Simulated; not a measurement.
## How far is this Sn2As from the hull?

All numbers below come from an electronic-structure code, DFT PBE, scalar-relativistic, plane waves, PAW. Settings: cutoff 420 eV, Γ-centred meshes spaced at most about 0.3 Å⁻¹, and about 0.25 Å⁻¹ or finer for metals (2π included), Gaussian smearing. No spin polarisation.

The zero of energy is the elements' standard structures at the same level; no fitted shifts are applied. The references include grey tin.

All energies are static (0 K, no zero-point motion). In Sn2As P-3m1, Sn4As3 R-3m an odd number of electrons in the primitive cell allows no gap without spin; a larger cell or a magnetic state could open one. The reference form of As is held partly by dispersion forces, which this level lacks.

The competitors are the elements and 4 reference phases of this chemical system (from databases or known types: Sn3As, Sn3As4, Sn4As3, SnAs), relaxed at the same level; other known phases may be missing.

The candidate was reached from: FePd2 type (P-3m1).

```
Sn As
1.0
     4.07591    0.00000    0.00000
    -2.03795    3.52984    0.00000
     0.00000    0.00000    5.56621
Sn As
2 1
Direct
  0.33333 0.66667 0.69836
  0.66667 0.33333 0.30164
  0.00000 0.00000 0.00000
```

Question: Where does it stand against these competitors?

Answer: Not stable. Its formation energy is -0.005 eV/atom. The lowest competing mixture at this composition is this:

```json
{"phase": "Sn", "space group": "-", "source": "element", "share of atoms": "0.2222", "ΔE_f (eV/atom)": "0.000"}
{"phase": "Sn4As3", "space group": "R-3m (No. 166)", "source": "COD", "share of atoms": "0.7778", "ΔE_f (eV/atom)": "-0.074"}
```

The mixture lies at -0.058 eV/atom, and the candidate lies 53 meV/atom above it. The candidate matches no cell in the subsets of the Crystallography Open Database and the Materials Project at hand. It is metastable at best. Checks: no imaginary mode on a 2×2×1 q mesh. It has the anti-cadmium iodide type.
